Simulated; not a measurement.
The relaxed structure here is a generated cell of Hf2Ge: the first start was made by a random draw of sites in a space group, and the end was not matched to a known phase here, so it may be hypothetical.

A relaxed structure of Hf₂Ge. Space group Fm-3m (No. 225), anti-fluorite type. Computed with r2SCAN (plane waves to 500 eV, PAW, scalar-relativistic).

Space group Fm-3m (No. 225); a = b = c = 6.3432 Å, α = β = γ = 90.00°

```tsv
atom	site	symmetry	x	y	z
Ge	4a	m-3m	0.0000	0.0000	0.0000
Hf	8c	-43m	0.2500	0.2500	0.2500
```
(The calculation used a cell of 3 atoms; values per cell refer to that cell.)

* **Volume per atom**: 21.27 Å³
* **Band gap**: no gap (metallic)
* **Density of states at the Fermi level**: about 0.99 states/eV/atom (0.05 eV Fermi–Dirac broadening, 13×13×13 k-mesh)
* **Shortest distances**: Ge–Hf 2.75 Å; Hf–Hf 3.17 Å
* **k-mesh**: 13×13×13

Band energies at high-symmetry points (eV from the Fermi level; labels of this space group; no spin-orbit coupling), from −5 eV up to 1.6 eV:

```csv
point,energies
Γ,-3.65 -3.65 -3.65 -1.59 -1.59 1.02
X,-1.88 -1.88 -1.82 -1.42 -0.68
U,-4.96 -3.50 -2.16 -1.57 -0.19 -0.08
K,-4.96 -3.50 -2.16 -1.57 -0.19 -0.08
L,-4.94 -2.74 -2.74 0.17 0.17 0.96 1.12
W,-4.34 -4.34 -2.01 -1.60 -0.10 -0.10
```

No spin polarisation in the result.

The run could not lose the symmetry of its start, so the end can be a saddle point.

All atoms sit on sites fixed by symmetry, so only the cell could relax.
